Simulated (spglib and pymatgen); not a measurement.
```
AlCl3
1.0
    2.97810    -5.15527     0.00000
    2.97810     5.15527     0.00000
   -1.91674     0.00000     5.99308
Al Cl
2 6
Direct
  0.83340   0.16660   0.00000
  0.16660   0.83340   0.00000
  0.78881   0.78881   0.77849
  0.21119   0.21119   0.22151
  0.57097   0.93031   0.22058
  0.42903   0.06969   0.77942
  0.06969   0.42903   0.77942
  0.93031   0.57097   0.22058
```

**Question.** Compute the reciprocal basis b1, b2, b3 (a_i·b_j = 2π δ_ij).

**Answer.** rows in 1/Å:
```
 1.0549  -0.6094   0.3374
 1.0549   0.6094   0.3374
 0.0000   0.0000   1.0484
```

Zone volume 1.348 Å⁻³.

**Question.** How many irreducible k-points remain of a Γ-centred 8×8×6 mesh, with time reversal?

**Answer.** 114 of 384.

Structure: Materials Project mp-25469, relaxed with DFT. Analysis: spglib and pymatgen, 0.01 Å.
